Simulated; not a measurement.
The relaxed structure here is a generated cell of AlN: the first start was made by placing the elements on the sites of a structure type, and the end was not matched to a known phase here, so it may be hypothetical. Known forms of AlN include space group No. 186, 216.

The end point of a relaxation of AlN. Space group Pm-3m (No. 221), CsCl type. Level of theory: r2SCAN (plane waves to 500 eV, PAW, scalar-relativistic).

```xyz
2
Lattice="2.5858 0.0000 0.0000 0.0000 2.5858 0.0000 0.0000 0.0000 2.5858" Properties=species:S:1:pos:R:3 pbc="T T T"
N      0.0000     0.0000     0.0000
Al     1.2929     1.2929     1.2929
```

For AlN, the volume per atom is 8.64 Å³ and the band gap comes out as no gap (metallic). The density of states at the Fermi level is about 0.21 states/eV/atom (0.05 eV Fermi–Dirac broadening, 18×18×18 k-mesh) and the shortest distances is Al–N 2.24 Å; N–N 2.59 Å; Al–Al 2.59 Å. The k-mesh is 18×18×18.

No spin polarisation in the result.

The run could not lose the symmetry of its start, so the end can be a saddle point.
